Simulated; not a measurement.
AlB2:
```
AlB2
1.0
    2.97448     0.00000     0.00000
   -1.48724     2.57598     0.00000
    0.00000     0.00000     3.22862
Al B
1 2
Direct
  0.00000   0.00000   0.00000
  0.66667   0.33333   0.50000
  0.33333   0.66667   0.50000
```

Relaxed with LDA. Special points in fractions of this cell's reciprocal vectors: Γ (0.000, 0.000, 0.000); M (0.500, 0.000, 0.000); K (0.333, 0.333, 0.000); A (0.000, 0.000, 0.500); L (0.500, 0.000, 0.500); H (0.333, 0.333, 0.500).

Problem. List the band energies nearest the Fermi level at these points for DFT-LDA with PAW potentials.

Solution. In eV from the Fermi level; about four levels below and three above (degenerate sets whole), none deeper than 8.9 eV; … stands for higher levels left out; points with the same levels are listed once.

```tsv
k	below	above
Γ	-5.40 -1.80 -1.80 -0.66	3.27 3.27 7.18
M	-4.90 -1.60	0.95 1.25 3.38
K	–	0.12 0.12 4.22 4.22
A	-1.12 -1.12	4.38 4.38 6.35
L	-7.19 -5.31 -4.21	3.80 4.73 4.74
H	-8.43 -5.47 -5.47 -1.72	8.92 …
```

Space group P6/mmm. The cell was relaxed with LDA under the symmetry of its start; of distortions, only those at the zone centre were tested.

Potentials: the later of the program's two PAW sets.
